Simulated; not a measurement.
**ZnS, first-principles data**

ZnS:
```
ZnS
1.0
    3.56492     0.00000     0.00000
   -1.78246     3.08731     0.00000
    0.00000     0.00000     5.81647
Zn S
2 2
Cartesian
  0.00000   0.00000   0.00000
  0.00000   0.00000   2.90823
  0.00000   2.05821   1.45412
  1.78246   1.02910   4.36235
```

Space group P6_3/mmc (No. 194), NiAs type; conventional cell a = b = 3.5649 Å, c = 5.8165 Å, α = β = 90.00°, γ = 120.00°.

Method: PBEsol in a plane-wave PAW code. Structure relaxed to zero pressure with the same functional. Other levels are named where they apply.

### Cell and energy

Volume per atom: 16.00 Å³
Density: 5.06 g/cm³
Formation energy from the elements (no fitted shifts): -0.53 eV/atom

### Electronic structure

Band gap: 0.27 eV (indirect)
Valence-band maximum: on the Γ–M line, 38 % of the way from Γ
Conduction-band minimum: at K (2 equivalent valleys)
Smallest direct gap on the standard path: 1.76 eV
Electron effective mass: 0.20, 0.30, 0.30 mₑ (principal values)
Hole effective mass: 0.19, 1.0, 3.8 mₑ (principal values)
HSE06 gap on the PBEsol cell: 1.49 eV

### Mechanics

Bulk modulus (Birch–Murnaghan fit): 98.5 GPa
Pressure derivative B′: 4.5
Elastic constants (relaxed ions, GPa): C11 = 142, C12 = 85.0, C13 = 63.6, C33 = 182, C44 = 1.9
Mechanical stability: marginal (the smallest eigenvalue of C is near zero)

### Dielectric response

Electronic dielectric constant ε∞ (DFPT): 10.6 (xx = yy), 11.6 (zz)
Static dielectric constant ε0 (ions relaxed, cell fixed): 36.5 (xx = yy), 131 (zz)
Born charges (a third of the trace): Zn +2.98, S -2.98 e

### Phonons

- Highest zone-centre frequency (without LO–TO term): 8.77 THz
- Zone-centre stability: no imaginary mode at Γ
- Dynamical stability on the path: unstable, down to 46i cm⁻¹

The start of the workflow was typed in or built on a structure type; neither database checked (COD, Materials Project) lists it. It is not the phase usual at ambient conditions (space group No. 186, 216). Symmetry was held in the PBEsol relaxation. The references are the lowest solids computed at this level, not always the standard phases.

Potentials: the earlier of the program's two PAW sets. The files were generated under PBE; for other functionals the program regenerates the frozen cores, and for LDA and PBEsol the local potential too.
